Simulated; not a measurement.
FGe:
```yaml
crystal:
  lattice:
    - [4.28452, 0.00000, 0.00000]
    - [-2.14226, 3.71050, 0.00000]
    - [0.00000, 0.00000, 35.00000]
  atoms:
    - { symbol: Ge, position: [0.33333, 0.66667, 0.49164] }
    - { symbol: Ge, position: [0.66667, 0.33333, 0.50836] }
    - { symbol: F, position: [0.33333, 0.66667, 0.44103] }
    - { symbol: F, position: [0.66667, 0.33333, 0.55897] }
```
The layer is periodic in x and y and isolated along z.

Relaxed with PBE. Special points in fractions of this cell's reciprocal vectors: Γ (0.000, 0.000, 0.000); M (0.500, 0.000, 0.000); K (0.333, 0.333, 0.000).

**Question.** List the band energies nearest the Fermi level at these points for DFT-PBE with spin–orbit coupling with PAW potentials.

**Answer.** In eV from the Fermi level; about four levels below and three above (degenerate sets whole), none deeper than 8.9 eV; points with the same levels are listed once.

```tsv
k	below	above
Γ	-0.22 -0.22 -0.09 -0.09	0.08 0.08 2.03 2.03
M	-3.31 -3.31 -1.02 -1.02	1.52 1.52 3.74 3.74
K	-3.47 -3.47 -1.97 -1.97	4.51 4.51 4.52 4.52
```

Space group P-3m1 (capped honeycomb (chair)-type). The layer was typed in or built on a layer type; whether it exists free-standing was not checked. The cell was relaxed with PBE under the symmetry of its start; whether a distortion lowers the energy is not shown. The bands do not overlap on the 12 × 12 k-mesh: the gap there is 0.17 eV, and a semilocal functional can misjudge so small a gap.

Potentials: the later of the program's two PAW sets.
